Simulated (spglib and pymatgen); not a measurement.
Film: Cs2NaBiF6, Fm-3m (No. 225), a = b = c = 9.3453 Å, α = β = γ = 90.00°.

Substrate: Cu, Fm-3m (No. 225), a = b = c = 3.5774 Å, α = β = γ = 90.00°; face (111).

**Question.** How well do low-index faces of Cs2NaBiF6 match Cu (111)? Give a small common cell within about 3 % in length and 1 % in angle.

**Answer.** One answer among several that fit: lattice matching after Zur and McGill, cells up to 250 Å², about 3 % in length and 1 % in angle, strain as put on the film; geometry alone, chemistry at the interface ignored.

| film face | film meshes | substrate meshes | area (Å²) | side 1 (Å) | side 2 (Å) | angle (°) | strain 1 (%) | strain 2 (%) |
|---|---|---|---|---|---|---|---|---|
| (001) | 5 | 39 | 216.1 | 6.69 | 32.30 | 89.2 | +1.3 | -2.3 |
| (110) | 4 | 45 | 249.4 | 6.69 | 37.26 | 89.3 | +1.3 | -0.3 |
| (111) | 1 | 7 | 38.8 | 6.69 | 6.69 | 60.0 | +1.3 | +1.3 |
| (211) | 2 | 39 | 216.1 | 6.69 | 32.30 | 89.2 | +1.3 | -0.2 |

Cu: The structure is the DFT-relaxed one (GGA, GGA+U or r2SCAN) of Materials Project entry mp-30.

The structure is the DFT-relaxed one (GGA, GGA+U or r2SCAN) of Materials Project entry mp-560790. (spglib and pymatgen; tolerance 0.01 Å.)
